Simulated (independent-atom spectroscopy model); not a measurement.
Model calculation of the specular X-ray reflectivity by Parratt recursion with Névot-Croce roughness and Henke factors; no beam divergence or background; θ is the grazing angle of incidence, not 2θ. Photon energy 8047.8 eV (λ = 1.5406 Å).

Question: A film of InP lies on Si (density 2.33 g/cm³, roughness 0.88 nm). What thickness, density and surface roughness give this curve?

(θ (°), log₁₀ R): (0.070, -0.02), (0.090, -0.02), (0.110, -0.03), (0.130, -0.04), (0.150, -0.04), (0.170, -0.05), (0.190, -0.06), (0.210, -0.07), (0.230, -0.09), (0.250, -0.11), (0.270, -0.16), (0.290, -0.28), (0.310, -0.59), (0.330, -0.84), (0.350, -1.07), (0.370, -1.12), (0.390, -1.53), (0.410, -1.40), (0.430, -1.52), (0.450, -1.92), (0.470, -1.75), (0.490, -1.77), (0.510, -2.15), (0.530, -2.16), (0.550, -1.99), (0.570, -2.20), (0.590, -2.54), (0.610, -2.33), (0.630, -2.27), (0.650, -2.56), (0.670, -2.77), (0.690, -2.53), (0.710, -2.54), (0.730, -2.85), (0.750, -2.95), (0.770, -2.73), (0.790, -2.77), (0.810, -3.08), (0.830, -3.13), (0.850, -2.92)

Answer: The curve was made with thickness 52 nm, density 4.69 g/cm³ and roughness 0.34 nm. In a fit the fringe spacing fixes the thickness, the fringe contrast, and the critical angle where the film's is the higher one, the density, and the decay at high angle the roughness. Three successive clear minima on this grid, from 0.67° to 0.83°, give λ/(2Δsin θ) ≈ 55 nm without a refraction correction.
